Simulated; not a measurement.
Mo (bcc (W type)), relaxed and computed with several functionals (plane waves, PAW). Much of their spread follows the volume that each gives.

```tsv
functional	V (Å³/atom)	K_Hill (GPa)
PBEsol	15.32	280
LDA	15.06	292
r²SCAN	15.63	272
PBE+D3(BJ)	15.34	?
PBE	15.78	260
r²SCAN+D4	15.53	277
```

Task: Fit a straight line to ln K against ln V and predict the withheld value.

Result: Least squares on the 5 shown rows: ln K = -2.24 × ln V + (11.754), with a scatter of 1 %. For PBE+D3(BJ) this gives 281. The run itself gave 277, so the line misses it by slightly more than the scatter.

All cells were relaxed under the symmetry of their starts (and spin orders); stability against distortions was not tested throughout. Rows with no word on spin ran without spin polarisation. Scalar-relativistic: spin–orbit coupling is off unless named, which matters more the heavier the elements.

Potentials: the later of the program's two PAW sets.

The program is a plane-wave DFT code.
